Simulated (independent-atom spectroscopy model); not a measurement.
Line intensities are computed for a thin foil, without absorption or detector efficiency. Only a fixed set of main lines is modelled (Kα, Kβ; from Sc Lℓ, Lη, Lα, Lβ1-4,6,15, Lγ1-3; from Gd Mα and Mβ, which are rough), and Siegbahn partners within 80 eV are merged at their weighted mean. Lines under 0.5 % are left out. Conditions: 120 keV beam, spectrum up to 20 keV.

Q: Every element of the compound shows at least one peak. Which elements are present, and in what ratio?

```
energy (keV)  relative intensity
       0.743                 2.8
       0.760                0.71
       0.851                37.6
       0.868                10.3
       0.940                 2.0
       1.291                74.8
       1.328                28.3
       2.905                 3.4
       3.112                 1.0
       3.286                90.4
       3.487                35.3
       3.559                 9.1
       3.608                0.67
       3.714                 9.9
       3.922                 4.0
       4.160                 1.7
       5.743                 4.2
       6.491               100.0
       6.534                 1.2
       7.204                 8.3
       7.248                43.7
       7.370                11.6
       7.374                0.99
       7.472                36.7
       7.636                16.9
       8.265                 5.0
       8.426                 7.7
       8.737                 4.9
```

In this model the signal per atom, relative to the largest, is 0.936 for the peak at 0.851, 0.905 for the peak at 6.491, 1.00 for the peak at 3.286.

A: Dy₁₁In₉Ni₄. Assignments: 0.743 Ni Lℓ, 0.760 Ni Lη, 0.851 Ni Lα1,2, 0.868 Ni Lβ1, 0.940 Ni Lβ3,4, 1.291 Dy Mα1,2, 1.328 Dy Mβ, 2.905 In Lℓ, 3.112 In Lη, 3.286 In Lα1,2, 3.487 In Lβ1, 3.559 In Lβ3,4, 3.608 In Lβ6, 3.714 In Lβ2,15, 3.922 In Lγ1, 4.160 In Lγ2,3, 5.743 Dy Lℓ, 6.491 Dy Lα1,2, 6.534 Dy Lη, 7.204 Dy Lβ4, 7.248 Dy Lβ1, 7.370 Dy Lβ3, 7.374 Dy Lβ6, 7.472 Ni Kα1,2, 7.636 Dy Lβ2,15, 8.265 Ni Kβ1,3, 8.426 Dy Lγ1, 8.737 Dy Lγ2,3. Intensity over signal per atom gives Ni 37.6/0.936 ≈ 40, Dy 100.0/0.905 ≈ 110, In 90.4/1.00 ≈ 90, in the ratio 4 : 11 : 9.
